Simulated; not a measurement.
SnI₄:
```
SnI4
1.0
    5.84922     0.00000     0.00000
    0.00000     5.84922     0.00000
    0.00000     0.00000     5.84922
Sn I
1 4
Cartesian
  0.00000   0.00000   0.00000
  1.54602   4.30321   4.30321
  4.30321   4.30321   1.54602
  4.30321   1.54602   4.30321
  1.54602   1.54602   1.54602
```

Relaxed with LDA. Special points in fractions of this cell's reciprocal vectors: Γ (0.000, 0.000, 0.000); X (0.000, 0.500, 0.000); M (0.500, 0.500, 0.000); R (0.500, 0.500, 0.500).

Question: List the band energies nearest the valence-band maximum at these points for the unnamed program at the LDA level (PAW).

Answer: In eV from the valence-band maximum; about four levels below and three above (degenerate sets whole), none deeper than 8.9 eV; points with the same levels are listed once.

| k | below | above |
|---|---|---|
| Γ | -0.84 -0.84 -0.84 0.00 0.00 0.00 | 0.11 3.04 3.04 3.04 |
| X | -0.77 -0.77 -0.58 -0.58 | 1.90 3.21 4.60 4.60 |
| M | -0.62 -0.62 -0.28 -0.10 | 2.00 3.46 4.77 4.77 |
| R | -0.24 -0.24 -0.10 -0.10 -0.10 | 0.15 4.03 4.03 4.03 |

Space group P-43m. The workflow started from a Materials Project entry (that database holds measured and hypothetical structures alike); the Crystallography Open Database files this formula in space group No. 215, but the cells were not matched. Whether it is the stable phase at ambient conditions was not checked. The LDA relaxation kept the symmetry of its start; whether a distortion lowers the energy is not shown. A crystal of weakly bound molecules computed without a dispersion correction: the cell and the soft elastic constants depend strongly on that. Spin–orbit coupling is left out wherever it is not named.

Potentials: the later of the program's two PAW sets.
